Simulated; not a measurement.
Input:

Input:
```yaml
crystal:
  lattice:
    - [3.9738563333, 0.0, 0.0]
    - [0.0, 3.9738563333, 0.0]
    - [0.0, 0.0, 13.7589057005]
  atoms:
    - { symbol: La, position: [0.5, 0.0, 0.59009033] }
    - { symbol: La, position: [0.0, 0.5, 0.40990967] }
    - { symbol: Bi, position: [0.0, 0.5, 0.870540292] }
    - { symbol: Bi, position: [0.5, 0.0, 0.129459708] }
    - { symbol: S, position: [0.5, 0.0, 0.8930944118] }
    - { symbol: S, position: [0.0, 0.5, 0.1069055882] }
    - { symbol: S, position: [0.0, 0.5, 0.6898487727] }
    - { symbol: S, position: [0.5, 0.0, 0.3101512273] }
    - { symbol: O, position: [0.0, 0.0, 0.5] }
    - { symbol: O, position: [0.5, 0.5, 0.5] }
kpoints:
  mp_grid: { grid: [7, 7, 2] }
hamiltonian:
  xc: lda
  pseudopotentials: { paw: { folder: ./paw }, kind: paw }
scf:
  occupations: { method: fixed }
phonons:
  method: dfpt
  response_accuracy: low
  eigenvectors: true
  rigid_motions: translations
  dielectric: true
  raman: true
```

Output (shortened):

```
Pseudopotential: La, paw, valence charge 11
Pseudopotential: Bi, paw, valence charge 15
Pseudopotential: S, paw, valence charge 6
Pseudopotential: O, paw, valence charge 6
Functional definition: SPW92
Crystal: 10 atoms, lattice volume = 217.274 Å³
Basis set: ecut = 420 eV, 4293 PW (Γ), exchange–correlation on 60×60×192 points (8 copies of the dense FFT grid, shifted against one another)
Bands: 54, of which v1, the nominal top of the filled ones, is band 44 counted from 1 (43 counted from 0)
Symmetry: 16 space group operations
k-points: 32 of 98 (irreducible under 2 space group operations, time reversal used)
SCF 1 converged in 12 iterations: F = -40929.935634 eV  dr2 = 5.22e-11
── the response to a field inside a basis, on 20×20×6 k-points: an SCF that follows is theirs, and a resumed run solves both again ──
Crystal: 10 atoms, lattice volume = 217.274 Å³
Bands: 45, of which v1, the nominal top of the filled ones, is band 44 counted from 1 (43 counted from 0)
k-points: 165
SCF 1 converged in 8 iterations: F = -40929.441972 eV  dr2 = 8.56e-11
WARN: field response: the Raman tensors and χ⁽²⁾ stand inside a basis, whose 20×20×6 points do not settle the susceptibility there …
WARN: field response: inside a basis, on 20×20×6 points, no mesh in reach settles it …
WARN: field response: ε∞ stands inside a basis, on 20×20×6 points …
SCF converged after 12 iterations
Free energy (F): -40929.935634 eV
Harris-Foulkes:  -40929.935634 eV  (|F-HF|=2.18e-11)
Internal energy: -40929.935634 eV  (E = F + TS)
E sigma→0 (E₀):  -40929.935634 eV
Fermi energy:    8.402882 eV
--- Per-component energies (eV) ---
  E_band       = -269.322541
  E_kinetic    = 1644.929649
  E_local      = -4990.436543  (includes V_loc(G=0)·N_el)
  E_nonlocal   = 1260.342125
  E_hartree    = 1881.297157
  E_xc         = -1085.071564
  E_vxc        = -1073.314684  (∫ρ·V_xc dr)
  E_paw        = -33800.929771  (= ΣΔE_a)
  E_vpaw       = -873.439391  (= ΣTr[D̂ρ^β])
  E_aug_tail   = 0.001989  (compensation charges beyond the density's cutoff)
  E_ewald      = -5841.509319
  E_core_change = 1.440644  (= ΣΔE_core)
  E_smearing   =  0.000000  (= −TS)
  E_closure    = 0.000000  (closes the sum)
  Σ components = -40929.935634   (vs F -40929.935634, Δ=0.00e0)
--- Band table (eV; the first three rows and the last of 32) ---
  k-point 0: bands = ["-21.8236", "-21.5711", "-14.2513", "-14.2499", "-14.2183", "-14.2171", "-14.1923", "-14.1868", "-14.1243", "-14.1243", "-14.1192", "-14.1192", "-9.0987", "-7.5697", "-5.6720", "-5.6720", "-5.6424", "-5.5090", "-5.1297", "-5.1297", …
  k-point 1: bands = ["-21.8236", "-21.5711", "-14.2513", "-14.2499", "-14.2183", "-14.2171", "-14.1923", "-14.1868", "-14.1243", "-14.1243", "-14.1192", "-14.1192", "-9.0987", "-7.5697", "-5.7220", "-5.6720", "-5.6720", "-5.2535", "-5.1995", "-5.1297", …
  k-point 2: bands = ["-21.7997", "-21.5713", "-14.2458", "-14.2445", "-14.2219", "-14.2208", "-14.1882", "-14.1831", "-14.1262", "-14.1238", "-14.1218", "-14.1193", "-9.1274", "-7.9294", "-5.6327", "-5.6031", "-5.5632", "-5.2508", "-5.1896", "-5.1416", …
  k-point 31: bands = ["-21.5829", "-21.5699", "-14.2684", "-14.2684", "-14.1914", "-14.1913", "-14.1574", "-14.1572", "-14.1351", "-14.1349", "-14.1280", "-14.1277", "-9.4583", "-9.4197", "-5.7918", "-5.6247", "-5.6127", "-5.4827", "-3.5567", "-3.5062", …
--- Phonons (Γ-DFPT): 10 representative perturbations + reference, on 32 of 98 k-points (Σ response iterations 34) ---
  ASR residual: 4.649e-4 → 0.000e0 eV/Å²; symmetrization residual: 2.327e-4 eV/Å²
  ASR residual per site (eV/Å²): 3.39e-5 3.39e-5 1.99e-4 1.99e-4 2.02e-4 2.02e-4 2.24e-4 2.24e-4 4.65e-4 4.65e-4
  Γ frequencies (cm⁻¹): 0.00 0.00 0.00 27.52 27.52 36.63 36.63 41.66 41.66 60.96 60.96 70.34 72.82 109.65 109.65 130.96 133.21 158.88 158.88 165.47 165.47 195.58 305.84 320.24 320.24 323.31 354.57 450.71 450.71 503.40
  ε∞ (high-frequency dielectric tensor):
       18.628008     0.000000     0.000000
        0.000000    18.628008     0.000000
        0.000000     0.000000     8.169379
  ε⁰ (static dielectric tensor: ions relaxed, cell fixed):
      472.525795     0.000000     0.000000
        0.000000   472.525795     0.000000
        0.000000     0.000000    22.592528
  ε⁰ − ε∞ (ionic part):
      453.897787     0.000000     0.000000
        0.000000   453.897787     0.000000
        0.000000     0.000000    14.423149
  softest optical mode at Γ: 27.52 cm⁻¹; the repairs (sum rule, projections) moved no ω² at Γ by more than (11.25 cm⁻¹)²
  Born effective charges Z* (e; rows j = field, columns β = displacement):
    site 0:
         4.35374    0.00000    0.00000
         0.00000    4.35374    0.00000
         0.00000    0.00000    5.00377
    site 1:
         4.35374    0.00000    0.00000
         0.00000    4.35374    0.00000
         0.00000    0.00000    5.00377
    site 2:
         6.73901    0.00000    0.00000
         0.00000    6.73901    0.00000
         0.00000    0.00000    3.65327
    site 3:
         6.73901    0.00000    0.00000
         0.00000    6.73901    0.00000
         0.00000    0.00000    3.65327
    site 4:
        -6.76200    0.00000    0.00000
         0.00000   -6.76200    0.00000
         0.00000    0.00000   -1.60887
    site 5:
        -6.76200    0.00000    0.00000
         0.00000   -6.76200    0.00000
         0.00000    0.00000   -1.60887
    site 6:
        -1.36445    0.00000    0.00000
         0.00000   -1.36445    0.00000
         0.00000    0.00000   -3.13401
    site 7:
        -1.36445    0.00000    0.00000
         0.00000   -1.36445    0.00000
         0.00000    0.00000   -3.13401
    site 8:
        -2.96629    0.00000    0.00000
         0.00000   -2.96629    0.00000
         0.00000    0.00000   -3.91416
    site 9:
        -2.96629    0.00000    0.00000
         0.00000   -2.96629    0.00000
         0.00000    0.00000   -3.91416
  Z* charge neutrality: 6.900e-2 e pre-enforcement
  solved inside a basis spanned on kpoints, on 20×20×6 k-points transformed towards the longest dipole, which do not settle them …
  Raman tensors (in the event stream and the table raman_tensors.tsv) …
  optical modes at Γ without the LO–TO term, one row a degenerate level:
      ω (cm⁻¹)  modes    IR ((D/Å)²/amu)  static Raman (Å⁴/amu)  depolarisation
         27.52      2             0.0000               307.3822           0.750
         36.63      2            27.7560                 0.0000               —
         41.66      2           122.9474                 0.0000               —
         60.96      2             0.0000              2187.9103           0.750
         70.34      1             2.7761                 0.0000               —
         72.82      1             0.0000               362.4781           0.000
        109.65      2             0.0000               121.8308           0.750
        130.96      1             0.0000              3392.2233           0.297
        133.21      1             7.8223                 0.0000               —
        158.88      2             8.6069                 0.0000               —
        165.47      2             0.0000               321.8249           0.750
        195.58      1             0.0000                67.5740           0.201
        305.84      1            32.6065                 0.0000               —
        320.24      2            61.0646                 0.0000               —
        323.31      1             0.0000               260.7761           0.750
        354.57      1             0.0000              5218.5346           0.089
        450.71      2             0.0000               308.7946           0.750
        503.40      1            30.1055                 0.0000               —
  optical modes at Γ + LO–TO along q̂ = [1.0000, 0.0000, 0.0000]:
      ω (cm⁻¹)  modes    IR ((D/Å)²/amu)  static Raman (Å⁴/amu)  depolarisation
         27.52      2             0.0000               307.3822           0.750
         36.63      1            13.8780                 0.0000               —
         37.60      1             0.0011                 0.0000               —
         41.66      1            61.4737                 0.0000               —
         60.96      2             0.0000              2187.9103           0.750
         70.34      1             2.7761                 0.0000               —
         72.82      1             0.0000               362.4781           0.000
        109.65      2             0.0000               121.8308           0.750
        130.96      1             0.0000              3392.2233           0.297
        133.21      1             7.8223                 0.0000               —
        148.88      1             5.6433                 0.0000               —
        158.88      1             4.3034                 0.0000               —
        165.47      2             0.0000               321.8249           0.750
        195.58      1             0.0000                67.5740           0.201
        196.09      1            41.0280                 0.0000               —
        305.84      1            32.6065                 0.0000               —
        320.24      1            30.5323                 0.0000               —
        323.31      1             0.0000               260.7761           0.750
        354.57      1             0.0000              5218.5346           0.089
        356.24      1            63.5150                 0.0000               —
        450.71      2             0.0000               308.7946           0.750
        503.40      1            30.1055                 0.0000               —
  optical modes at Γ + LO–TO along q̂ = [0.0000, 1.0000, 0.0000]:
      ω (cm⁻¹)  modes    IR ((D/Å)²/amu)  static Raman (Å⁴/amu)  depolarisation
         27.52      2             0.0000               307.3822           0.750
         36.63      1            13.8780                 0.0000               —
         37.60      1             0.0011                 0.0000               —
         41.66      1            61.4737                 0.0000               —
         60.96      2             0.0000              2187.9103           0.750
         70.34      1             2.7761                 0.0000               —
         72.82      1             0.0000               362.4781           0.000
        109.65      2             0.0000               121.8308           0.750
        130.96      1             0.0000              3392.2233           0.297
        133.21      1             7.8223                 0.0000               —
        148.88      1             5.6433                 0.0000               —
        158.88      1             4.3034                 0.0000               —
        165.47      2             0.0000               321.8249           0.750
        195.58      1             0.0000                67.5740           0.201
        196.09      1            41.0280                 0.0000               —
        305.84      1            32.6065                 0.0000               —
        320.24      1            30.5323                 0.0000               —
        323.31      1             0.0000               260.7761           0.750
        354.57      1             0.0000              5218.5346           0.089
        356.24      1            63.5150                 0.0000               —
        450.71      2             0.0000               308.7946           0.750
        503.40      1            30.1055                 0.0000               —
  optical modes at Γ + LO–TO along q̂ = [0.0000, 0.0000, 1.0000]:
      ω (cm⁻¹)  modes    IR ((D/Å)²/amu)  static Raman (Å⁴/amu)  depolarisation
         27.52      2             0.0000               307.3822           0.750
         36.63      2            27.7560                 0.0000               —
         41.66      2           122.9474                 0.0000               —
         60.96      2             0.0000              2187.9103           0.750
         72.82      1             0.0000               362.4781           0.000
         79.54      1             0.4543                 0.0000               —
        109.65      2             0.0000               121.8308           0.750
        130.96      1             0.0000              3392.2233           0.297
        154.39      1             3.0661                 0.0000               —
        158.88      2             8.6069                 0.0000               —
        165.47      2             0.0000               321.8249           0.750
        195.58      1             0.0000                67.5740           0.201
        320.24      2            61.0646                 0.0000               —
        323.31      1             0.0000               260.7761           0.750
        354.57      1             0.0000              5218.5346           0.089
        356.30      1            21.6889                 0.0000               —
        450.71      2             0.0000               308.7946           0.750
        548.29      1            48.1012                 0.0000               —
```

Cost: around 90 core-minutes (rough) on shared cores.

Space group P4/nmm. The workflow started from a Materials Project entry (that database holds measured and hypothetical structures alike); the Crystallography Open Database copy checked does not list it. Whether it is the stable phase at ambient conditions was not checked. The cell was relaxed with LDA under the symmetry of its start; the optical modes at Γ are all real. A separate run on a 6×6×2 k-mesh shows weakly imaginary modes only where it interpolates from its 3×3×1 q-mesh, none at the wave vectors it solved. The soft in-plane polar modes are not converged in the k-mesh: the strongest infrared mode lies at 41.66 cm⁻¹ here (7×7×2) and at 29.40 cm⁻¹ on 6×6×2, and the in-plane ε⁰ is 473 against 835, so it gives only the order of magnitude. A crystal of weakly bound layers computed without a dispersion correction: the cell and the soft elastic constants depend strongly on that. Spin–orbit coupling is left out wherever it is not named.

Potentials: the earlier of the program's two PAW sets. The files were generated under PBE; for other functionals the program regenerates the frozen cores, and for LDA and PBEsol the local potential too.

The program is a plane-wave DFT code.
